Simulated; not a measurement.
### Question
Name crystals whose computed values (the unnamed program at the PBEsol level (PAW)) fall in these windows: highest Γ mode, no LO–TO term (cm⁻¹) 570 to 690; B₀ by P(V) fit (GPa) 270 to 340; Θ_D (K) 400 to 530.

### Answer


```csv
crystal,"highest Γ mode, no LO–TO term (cm⁻¹)",B₀ by P(V) fit (GPa),Θ_D (K)
"Ta2N, P-31m (Ta on 6k, N on 2d, N on 1a)",633,303,445
"BW, rock salt",596,321,526
```
Others may fit too.

Typed or built starts, not in the databases checked: BW, rock salt. Standing as an ambient phase not checked: Ta2N, P-31m (Ta on 6k, N on 2d, N on 1a). All cells were relaxed under the symmetry of their starts (and spin orders); stability against distortions was not tested throughout. Named crystals with no word on spin ran without spin polarisation. Spin–orbit coupling is left out wherever it is not named.

Potentials: the earlier of the program's two PAW sets. The files were generated under PBE; for other functionals the program regenerates the frozen cores, and for LDA and PBEsol the local potential too.
